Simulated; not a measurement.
### Question
Free-standing sheets of Bi2Te3, quintuple layer layer and SnSe (started as one layer of the puckered bulk phase) are relaxed with LDA (plane waves, PAW). Aligned at the vacuum level, what band offsets and what type of junction result?

### Answer
Bi2Te3: VBM -5.56, CBM -4.62 eV; SnSe: VBM -4.26, CBM -3.69 eV. Valence offset 1.30 eV (SnSe higher), conduction offset 0.93 eV (Bi2Te3 lower): type III (broken gap).

In this LDA relaxation the SnSe layer all but loses its puckering: it ends as a nearly square double layer (4.192 × 4.194 Å) with Sn and Se almost level in each plane, and its band edges belong to that structure.

Natural alignment of Kohn–Sham levels: no interface dipole, strain or quasiparticle shift.

All cells were relaxed under the symmetry of their starts (and spin orders); stability against distortions was not tested throughout. Spin–orbit coupling is left out wherever it is not named.

Potentials: the later of the program's two PAW sets.
